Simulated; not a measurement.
CsBrF₆:
Space group R-3, hexagonal axes (No. 148); a = b = 7.591 Å, c = 7.696 Å, α = β = 90.00°, γ = 120.00°

```tsv
atom	site	symmetry	x	y	z
Cs	3b	-3.	0.0000	0.0000	0.5000
Br	3a	-3.	0.0000	0.0000	0.0000
F	18f	1	0.0504	0.2196	0.1426
```
(The calculation used a cell of 8 atoms; values per cell refer to that cell.)

Relaxed at zero pressure with the unnamed program at the LDA level (PAW).

Problem. The volume is raised by 6 % and shape and atoms relax at that volume. What pressure results, and how do the axes share the change?

Solution. -0.9 GPa; a 2.0 %, b 2.0 %, c 1.9 %; the energy rises by 3 meV/atom.

Problem. The gap sampled on the k-mesh is 4.03 eV before. And after?

Solution. 4.06 eV.

Problem. Give the new structure.

Solution. 
Space group R-3, hexagonal axes (No. 148); a = 7.742 Å, b = 7.742 Å, c = 7.842 Å, α = 90.00°, β = 90.00°, γ = 120.00°

```tsv
atom	site	symmetry	x	y	z
Cs	3b	-3.	0.0000	0.0000	0.5000
Br	3a	-3.	0.0000	0.0000	0.0000
F	18f	1	0.0611	0.2186	0.1402
```

The phase is kept; no other phase was compared at this pressure.

The workflow started from a Materials Project entry (that database holds measured and hypothetical structures alike); the Crystallography Open Database files this formula in space group No. 148, but the cells were not matched. Whether it is the stable phase at ambient conditions was not checked. Symmetry was held in the LDA relaxation; its stability against distortions is not shown here. Scalar-relativistic: spin–orbit coupling is off unless named, which matters more the heavier the elements.

Potentials: the later of the program's two PAW sets.
